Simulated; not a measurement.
According to DFT-PBE with PAW potentials, InP in the wurtzite structure (P6_3mc) relaxes to a = 4.207 Å, c = 6.902 Å. In has 4 nearest neighbours from 2.58 Å (tetrahedral); P has 4 nearest neighbours from 2.58 Å (tetrahedral). Its formation energy from the elements is -0.24 eV/atom, with no fitted shifts.

The Kohn–Sham gap is 0.50 eV (direct). The valence maximum lies at Γ and the conduction minimum at Γ. The electron mass is 0.042, 0.044, 0.044 mₑ (principal values).

The bulk modulus is 59.2 GPa.

The workflow started from a Materials Project entry (that database holds measured and hypothetical structures alike); the Crystallography Open Database copy checked does not list it. It is not the phase usual at ambient conditions (space group No. 216). The cell was relaxed with PBE under the symmetry of its start; whether a distortion lowers the energy is not shown. The references are the lowest solids computed at this level, not always the standard phases. Scalar-relativistic: spin–orbit coupling is off unless named, which matters more the heavier the elements.

Potentials: the later of the program's two PAW sets.
